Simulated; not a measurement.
How the vibrations of CoO change with volume

Theory: DFT LDA, scalar-relativistic, plane waves, PAW. Settings: 420 eV plane-wave cutoff, Γ-centred 18×18×8 mesh, Gaussian smearing of 0.20 eV. Collinear spin, site moments -1.6, 1.6, 0.1, -0.1 μB. Phonons by linear response, acoustic sum rule imposed.

Relaxed structure:
```cif
data_structure
_symmetry_space_group_name_H-M 'P6_3mc'
_symmetry_Int_Tables_number 186
_cell_length_a 2.6535
_cell_length_b 2.6535
_cell_length_c 5.9037
_cell_angle_alpha 90.000
_cell_angle_beta 90.000
_cell_angle_gamma 120.000
_cell_volume 36.00
loop_
_atom_site_label
_atom_site_type_symbol
_atom_site_symmetry_multiplicity
_atom_site_Wyckoff_symbol
_atom_site_fract_x
_atom_site_fract_y
_atom_site_fract_z
_atom_site_occupancy
Co1 Co 2 b 0.33333 0.66667 0.03361 1
O1 O 2 b 0.33333 0.66667 0.34139 1
```

In a metal, frequencies depend on the k mesh and the smearing, soft modes most. A semilocal functional can close a gap that the real compound has.

Cells at 0.98 and 1.02 times the equilibrium volume were relaxed in shape and atoms as far as symmetry leaves them free; γ = −d ln ν / d ln V, modes matched by rank.

(1) Give the optical frequencies at Γ (cm⁻¹) at the three volumes and the mode Grüneisen parameters.

(2) What pressures hold the two strained cells, and what bulk modulus follows?

Answers

(1)
| 0.98 V | V | 1.02 V | γ | degeneracy |
| --- | --- | --- | --- | --- |
| 143 | 141 | 138 | 0.94 | 2 |
| 324 | 314 | 304 | 1.62 | 2 |
| 381 | 374 | 367 | 0.94 | 1 |
| 427 | 418 | 408 | 1.17 | 2 |
| 601 | 590 | 579 | 0.93 | 1 |
| 606 | 598 | 590 | 0.68 | 1 |

(2) 3.85 GPa at 0.98 V and -3.36 GPa at 1.02 V, so B = −dP/d ln V ≈ 180 GPa.

This wurtzite form isn't the usual stable structure of the compound.

Wall-clock times, where recorded: LDA fixed-volume relaxation (2 runs, 4 atoms), 85 s each; LDA cell relaxation (4 atoms), 1.7 min; LDA phonon run (2 runs), 4.9 to 5.6 min each. They ran on 2 threads of AMD EPYC 9R45 (Zen 5). Launch command: `dft run input.yaml --threads 2 --pin off --max-ram 6144MiB --backend cpu --events-out ev --progress --plain --runs-dir out`. This isn't a like-for-like benchmark. The hosts were shared, and the program was a development build.
